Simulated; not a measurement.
TiS$_{2}$:
```xyz
3
Lattice="3.4154 0.0000 0.0000 -1.7077 2.9578 0.0000 0.0000 0.0000 5.7890" Properties=species:S:1:pos:R:3 pbc="T T T"
S      0.0000     1.9719     1.4020
S      1.7077     0.9859     4.3870
Ti     0.0000     0.0000     0.0000
```

x, y and z are the axes in which the lattice vectors are written.

Task: Give the high-frequency dielectric tensor and the Born effective charge tensors of the independent atoms from DFPT, plane-wave PAW r²SCAN+D4.

Result: 
ε∞:
```
19.9  0.00  0.00
0.00  19.9  0.00
0.00  0.00  7.41
```
Z* of atom 1 (S), rows: field, columns: displacement, in e:
```
-4.03   0.00   0.00
 0.00  -4.03   0.00
 0.00   0.00  -0.97
```
Z* of atom 3 (Ti), rows: field, columns: displacement, in e:
```
8.06  0.00  0.00
0.00  8.06  0.00
0.00  0.00  1.95
```

Static charges for comparison (Bader): S1 -0.93, Ti3 +1.86 e. Born charges measure polarisation by displacement and can exceed these by far.

Space group P-3m1 (CdI2 type). Symmetry was held in the r²SCAN+D4 relaxation. The run is not spin-polarised.

Potentials: the earlier of the program's two PAW sets.
